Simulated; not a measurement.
MgS:
Space group Fm-3m (No. 225); a = b = c = 5.2297 Å, α = β = γ = 90.00°

```json
[
 {"atom": "S", "site": "4a", "symmetry": "m-3m", "x": "0.0000", "y": "0.0000", "z": "0.0000"},
 {"atom": "Mg", "site": "4b", "symmetry": "m-3m", "x": "0.5000", "y": "0.5000", "z": "0.5000"}
]
```
(The calculation used a cell of 2 atoms; values per cell refer to that cell.)

Relaxed with PBE.

Q: Decompose the optical modes at the zone centre into irreducible representations, and say which are infrared and Raman allowed.

A: Point group m-3m: Γ_opt = T1u. Infrared: T1u. Raman: none.

Q: Assign frequencies (DFPT, DFT-PBE with PAW potentials; without the LO–TO term).

A: T1u 224 cm⁻¹.

The cell was relaxed with PBE under the symmetry of its start; phonons on a q-mesh show no instability.

Potentials: the later of the program's two PAW sets.
